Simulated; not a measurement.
Candidates compared on computed values. A cold calorimeter or bolometer resolves small energies when its absorber holds little heat, and in an insulator that falls as (T/Θ)³.

The reference row is diamond. A cube of 5 mm edge at 0.3 K; all rows have a gap at this level.

Methods, by column: Debye temperature: r²SCAN, elastic tensor, Hill average; volume per atom, density: r²SCAN, relaxed cell.

Runs started from generated or typed cells of the structure named: ZnTe; diamond; CdS. No claim is made that these are known or stable phases: ZnS (R3m, hR6). Of the phases: diamond is metastable against graphite at zero pressure. Spin–orbit coupling is left out unless named.

| crystal | Debye temperature (K) | V (Å³/atom) | density (g/cm³) |
|---|---|---|---|
| ZnTe (zinc blende) | 230 | 28.56 | 5.61 |
| diamond, reference | 2270 | 5.64 | 3.54 |
| ZnS (R3m, hR6) | 361 | 19.58 | 4.13 |
| CdS (wurtzite) | 216 | 25.40 | 4.72 |

Working rules: C per volume = 1944 J/(K·mol)(T/Θ)³/(0.6022 V) = 3228 (T/Θ)³/V; thermodynamic noise = √(k_B T² C_total); relative noise = noise/noise_ref.

### Question
From the table, find C, noise and relative noise for ZnTe.

### Answer

1. C = 3228 × (0.3/230)³/28.56 = 2.508e-7 J/K per cm³
2. noise: 0.3 × √(1.3806×10⁻²³ × 2.508e-7 × 0.125)/1.602×10⁻¹⁹ = 1232 eV
3. relative noise: 1232/89.41 = 13.8

### Question
Rank all rows by relative noise, lowest first.

### Answer
The same steps for every row:

| crystal | C (J/K per cm³) | noise (eV) | noise (relative) |
|---|---|---|---|
| ZnTe (zinc blende) | 2.508e-7 | 1232 | 13.8 |
| diamond, reference | 1.321e-9 | 89.41 | 1.00 |
| ZnS (R3m, hR6) | 9.462e-8 | 756.7 | 8.5 |
| CdS (wurtzite) | 3.405e-7 | 1436 | 16.1 |

In order of relative noise, lowest first: diamond (1.00 ± 0.060), ZnS (R3m, hR6) (8.5 ± 0.51), ZnTe (13.8 ± 0.83), CdS (16.1 ± 0.97). The ± follows from allowances picked for this note (Debye temperature 4 %, volume per atom 1 %), carried to first order and added in quadrature, each row's own inputs moving alone; ≈ joins neighbours closer than their two ± added in quadrature. On this figure 0 of 3 candidates do clearly better than the reference.

Θ comes from averaged elastic constants. Free carriers, two-level defects, nuclear spins and metal films add heat capacity that the Debye law lacks. Where several phases of a formula are at hand, those over 0.1 eV/atom above the lowest were not drawn (by r²SCAN where it compared them, else by the largest value; a layered or molecular lowest phase counts only with a dispersion term); other phases could lie lower still. Rows were sampled with a lean to familiar crystals, related or not, whatever their agreement with measurement; tables with many equal figures were not kept. Limits of the draw: gap over 1 eV but for Si, Ge and GaAs, no magnets; for moduli and speeds, an anisotropy index under 2.5, no layered crystals; no unfamiliar magnets, and cubic perovskites only if shown or known to be stable. As a rule kept out of such tables: 4f compounds, open-shell compounds run without a Hubbard term, cells found unstable in the tests at hand, cells close to a higher symmetry, and runs set to a pressure or over 12 % in volume from the crystal's fullest run.
